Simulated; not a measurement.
One stationary structure of PbS. Space group P-6m2 (No. 187), AFLOW prototype AB_hP2_187_d_a (B_h, as in WC). Level of theory: r2SCAN (plane waves to 500 eV, PAW, scalar-relativistic).

```cif
data_PbS
_chemical_formula_sum 'Pb1 S1'
_space_group_name_H-M_alt 'P 1'
_space_group_IT_number 1
_cell_length_a 4.05235
_cell_length_b 4.05235
_cell_length_c 3.78022
_cell_angle_alpha 90.000
_cell_angle_beta 90.000
_cell_angle_gamma 120.000
loop_
_space_group_symop_operation_xyz
  'x, y, z'
loop_
_atom_site_label
_atom_site_type_symbol
_atom_site_fract_x
_atom_site_fract_y
_atom_site_fract_z
_atom_site_occupancy
Pb1 Pb 0.00000 0.00000 0.00000 1
S1 S 0.66667 0.33333 0.50000 1
```

| Quantity | Value |
|---|---|
| Volume per atom | 26.88 Å³ |
| Density | 7.39 g/cm³ |
| Band gap | no gap (metallic) |
| Density of states at the Fermi level | about 0.035 states/eV/atom (0.05 eV Fermi–Dirac broadening, 13×13×12 k-mesh) |
| Shortest distances | Pb–S 3.01 Å |
| k-mesh | 13×13×12 |

Band energies at high-symmetry points (eV from the Fermi level; labels of this space group; no spin-orbit coupling), from −5 eV up to 2.9 eV:

```json
[
 {"point": "Γ", "energies": "-2.39 -1.79 -1.79"},
 {"point": "M", "energies": "-2.85 -1.77 -1.33 2.17"},
 {"point": "K", "energies": "-4.35 -1.18 0.18 2.23"},
 {"point": "A", "energies": "-1.20 -1.20 0.13 1.35"},
 {"point": "L", "energies": "-4.29 -4.23 -1.55 2.38"},
 {"point": "H", "energies": "-4.35 -4.14 -2.48 -0.24"}
]
```

No spin polarisation in the result.

The run could not lose the symmetry of its start.

All atoms sit on sites fixed by symmetry, so only the cell could relax.

The first start was generated by placing the elements on the sites of a structure type. Materials Project lists a structure of PbS in the same space group, P-6m2 (No. 187); the sites were not compared with it, nor with measured phases. Known forms of PbS include space group No. 225.
